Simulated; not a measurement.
A starting guess for SrN:

```
CELL_PARAMETERS angstrom
      0.00000     2.88670     2.88670
      2.88670     0.00000     2.88670
      2.88670     2.88670     0.00000
ATOMIC_POSITIONS crystal
  Sr 0.00000 0.00000 0.00000
  N  0.75000 0.75000 0.75000
```

Q: What pressure does PBE (plane waves, PAW) find here, with no magnetic moments set?

A: -0.2 GPa.

Q: Cell and atoms are relaxed under the start's symmetry. What changes?

A: The volume shrinks by 0.4 % and the energy changes by 0 meV/atom; space group F-43m. Structure at the end of this first relaxation, on a coarse k-mesh:
```
CELL_PARAMETERS angstrom
      0.00000     2.88264     2.88264
      2.88264     0.00000     2.88264
      2.88264     2.88264     0.00000
ATOMIC_POSITIONS crystal
  Sr 0.00000 0.00000 0.00000
  N  0.75000 0.75000 0.75000
```

The start of the workflow was typed in or built on a structure type; neither database checked (COD, Materials Project) lists it. Its standing as an ambient phase is unchecked. The cell was relaxed with PBE under the symmetry of its start; its stability against distortions is not shown here. The cell has an odd number of electrons, and a ferromagnetic state, which may lie lower and have another volume, was not tried. Its formation energy is positive at this level, so the cell may be metastable or incomplete.

Potentials: the earlier of the program's two PAW sets.
